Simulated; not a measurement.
# PaCo, relaxed from a CuAu-type start to space group Pm-3m (read at 0.02 Å)

Computed with an electronic-structure code (plane waves, PAW, 420 eV cutoff): PBEsol, scalar-relativistic, collinear spin, 10×10×10 k-mesh, Gaussian smearing of 0.05 eV; PAW files: the program's generated set soft_2.

```cif
data_structure
_symmetry_space_group_name_H-M 'P 1'
_symmetry_Int_Tables_number 1
_cell_length_a 3.2552
_cell_length_b 3.2552
_cell_length_c 3.2629
_cell_angle_alpha 90.000
_cell_angle_beta 90.000
_cell_angle_gamma 90.000
_cell_volume 34.57
loop_
_atom_site_label
_atom_site_type_symbol
_atom_site_fract_x
_atom_site_fract_y
_atom_site_fract_z
_atom_site_occupancy
Pa1 Pa 0.00000 0.00000 0.00000 1
Co1 Co 0.50000 0.50000 0.50000 1
```

The structure was built from a prototype; whether the compound forms in it isn't claimed.

Magnetic state: non-magnetic, site spin moments none.

Which orbitals carry the states at the Fermi level, and how many states are there?

Within 0.1 eV of it: Pa 5f 49 %, Pa 6d 23 %, Co 3d 23 % (shares among the projected shells; no valence p shell of Pa is among them; no valence p shell of Co is among them). The density of states at the Fermi level is about 4 states/eV per cell, averaged over 0.3 eV.

Density of states (tetrahedra, averaged over 0.3 eV; states/eV per cell of 2 atoms; energy in eV from the Fermi level; projections on Löwdin-orthogonalised atomic orbitals, summed over sites):

| E | total | Pa 5f up | Pa 5f down | Co 3d up | Co 3d down | Pa 6d up |
| --- | --- | --- | --- | --- | --- | --- |
| -5.80 | 0.1 | 0.0 | 0.0 | 0.0 | 0.0 | 0.0 |
| -5.50 | 0.1 | 0.0 | 0.0 | 0.0 | 0.0 | 0.0 |
| -5.20 | 0.3 | 0.0 | 0.0 | 0.0 | 0.0 | 0.1 |
| -4.90 | 0.5 | 0.0 | 0.0 | 0.0 | 0.0 | 0.1 |
| -4.60 | 0.7 | 0.0 | 0.0 | 0.0 | 0.0 | 0.2 |
| -4.30 | 0.9 | 0.0 | 0.0 | 0.1 | 0.1 | 0.2 |
| -4.00 | 1.5 | 0.0 | 0.0 | 0.2 | 0.2 | 0.4 |
| -3.70 | 1.9 | 0.1 | 0.1 | 0.3 | 0.3 | 0.4 |
| -3.40 | 2.4 | 0.1 | 0.1 | 0.5 | 0.5 | 0.4 |
| -3.10 | 3.7 | 0.2 | 0.2 | 0.8 | 0.8 | 0.7 |
| -2.80 | 3.2 | 0.1 | 0.1 | 0.8 | 0.8 | 0.5 |
| -2.50 | 2.9 | 0.1 | 0.1 | 1.0 | 1.0 | 0.3 |
| -2.20 | 3.0 | 0.1 | 0.1 | 1.0 | 1.0 | 0.3 |
| -1.90 | 3.5 | 0.2 | 0.2 | 1.2 | 1.2 | 0.2 |
| -1.60 | 8.2 | 0.4 | 0.4 | 3.2 | 3.2 | 0.2 |
| -1.30 | 3.8 | 0.2 | 0.2 | 1.4 | 1.4 | 0.1 |
| -1.00 | 2.8 | 0.2 | 0.2 | 1.1 | 1.1 | 0.1 |
| -0.70 | 1.8 | 0.2 | 0.2 | 0.5 | 0.5 | 0.1 |
| -0.40 | 2.3 | 0.3 | 0.3 | 0.4 | 0.4 | 0.3 |
| -0.10 | 3.7 | 0.8 | 0.8 | 0.5 | 0.5 | 0.4 |
| 0.20 | 4.4 | 1.2 | 1.2 | 0.4 | 0.4 | 0.5 |
| 0.50 | 2.4 | 0.8 | 0.8 | 0.2 | 0.2 | 0.2 |
| 0.80 | 4.5 | 1.6 | 1.6 | 0.2 | 0.2 | 0.3 |
| 1.10 | 7.4 | 2.7 | 2.7 | 0.4 | 0.4 | 0.5 |
| 1.40 | 10.6 | 4.1 | 4.1 | 0.6 | 0.6 | 0.4 |
| 1.70 | 8.2 | 3.2 | 3.2 | 0.4 | 0.4 | 0.4 |
| 2.00 | 4.8 | 2.0 | 2.0 | 0.1 | 0.1 | 0.2 |
| 2.30 | 5.8 | 2.2 | 2.2 | 0.2 | 0.2 | 0.4 |
| 2.60 | 2.6 | 0.7 | 0.7 | 0.1 | 0.1 | 0.4 |
| 2.90 | 1.3 | 0.3 | 0.3 | 0.0 | 0.0 | 0.3 |
| 3.20 | 1.0 | 0.2 | 0.2 | 0.0 | 0.0 | 0.2 |
| 3.50 | 1.5 | 0.2 | 0.2 | 0.0 | 0.0 | 0.4 |
| 3.80 | 1.9 | 0.2 | 0.2 | 0.1 | 0.1 | 0.5 |
| 4.10 | 1.5 | 0.2 | 0.2 | 0.0 | 0.0 | 0.4 |
| 4.40 | 1.5 | 0.1 | 0.1 | 0.0 | 0.0 | 0.4 |
| 4.70 | 1.1 | 0.1 | 0.1 | 0.0 | 0.0 | 0.3 |
| 5.00 | 0.9 | 0.1 | 0.1 | 0.0 | 0.0 | 0.2 |

For elements this heavy, spin–orbit coupling would shift levels and gaps; it isn't included here. The run wasn't fully tested for a lower electronic state. The starting moments died out; a magnetic state reached from other starts isn't excluded.

Timing: the run behind this (2 atoms in its input, 2 SCF iterations) took 24 s of wall time on 4 threads (processor not recorded). Launch command: `dft run input.yaml --threads 4 --pin off --max-ram 4096MiB --backend cpu --events-out ev --progress --plain --runs-dir out`. The program was a development build.
